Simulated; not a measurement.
The relaxed structure here is a generated cell of BaF2: the first start was made by placing the elements on the sites of a structure type, and the end was not matched to a known phase here, so it may be hypothetical. Known forms of BaF2 include space group No. 225.

A structure of BaF2 relaxed with PBEsol (plane waves to 420 eV, PAW, scalar-relativistic); single points at other levels follow on the same geometry (PAW; HSE06 at 420 eV on a 6×6×4 k-mesh; no spin-orbit coupling). Space group P4/nmm (No. 129).

```xyz
6
Lattice="3.9802 0.0000 0.0000 0.0000 3.9802 0.0000 0.0000 0.0000 6.6850" Properties=species:S:1:pos:R:3 pbc="T T T"
F      0.0000     0.0000     0.0000
F      1.9901     1.9901     0.0000
F      1.9901     0.0000     2.4425
F      0.0000     1.9901     4.2426
Ba     1.9901     0.0000     5.0613
Ba     0.0000     1.9901     1.6237
```

| level | gap (eV) | kind | conduction minimum |
|---|---|---|---|
| PBEsol | 6.38 | indirect | Γ |
| HSE06 | ? | – | ? |

### Question
Complete the blanks.

### Answer

- HSE06, gap (eV): 8.46
- HSE06, conduction minimum: Γ

HSE06 gaps come from a coarse mesh plus a few chosen points, so they may be too large. No spin polarisation in the result.

The run could not lose the symmetry of its start, so the end can be a saddle point.
